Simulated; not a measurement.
Starting cell, Mg3Sb2 (A-La2O3 type, space group P-3m1):

```
Mg3Sb2
1.0
    4.55082     0.00000     0.00000
   -2.27541     3.94112     0.00000
    0.00000     0.00000     7.18056
Sb Mg
2 3
Direct
  0.33333   0.66667   0.22416
  0.66667   0.33333   0.77584
  0.00000   0.00000   0.00000
  0.33333   0.66667   0.63261
  0.66667   0.33333   0.36739
```

In each cell atom 2 (Sb, nearest neighbour Mg at 2.822 Å; its periodic images, 4.6 Å or more away, move with it) moves by s·(0.577, 0.577, 0.577) (along Cartesian [111]), the rest being held.

The numbers are results of PBEsol (plane waves to 420 eV, PAW, scalar-relativistic), not measurements. k mesh 10×10×6 (Γ-centred), Fermi-Dirac smearing 0.05 eV. E stands for the smeared free energy. Mg3Sb2 was relaxed with its symmetry unable to fall. Spin-orbit coupling is left out, though Sb is heavy. ΔE is measured from the undisplaced structure.

```csv
s (Å),ΔE (meV/cell)
-0.280,179.9
-0.224,113.9
-0.168,63.4
-0.112,27.9
-0.056,6.9
0.000,0.0
0.056,6.7
0.112,26.7
0.168,59.4
0.224,104.7
0.280,withheld
```

### Question
Fit a polynomial form (powers 2, 3, 4) to the given rows and predict ΔE at s = 0.280.

### Answer
Least squares on the 10 given rows: ΔE = (2174)·s² + (-410.5)·s³ + (68.88)·s⁴, in meV/cell with s in Å; root-mean-square residual 0.04 meV/cell. At 0.280 the fit gives 161.9 meV/cell; the calculation gives 162.3 meV/cell, so the extrapolation is off by -0.4 (-0.2 %). The quadratic term alone would give 170.4 meV/cell.

(For displaced atoms, the force is minus the slope of the energy, and its curvature is a force constant, which sets phonon frequencies.)
